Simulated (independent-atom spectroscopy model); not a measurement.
Model calculation of the refractive index n = 1 − δ + i β from Henke atomic scattering factors, independent atoms; the tables cover 30 eV to 30 keV.

The intended calculation: SrEuC₄, density 4.327 g/cm³, photon energy 524.9 eV.

Q: This was typed. What does the program do?

```yaml
formula: SrEuC4
density: 4.327   # g/cm3
photon_energy: 0.5249   # eV
```

A: It refuses the input: photon energy outside the tables. The energy was typed in keV where eV is read. The sound input gives δ = 1.846e-03 and β = 7.897e-04.
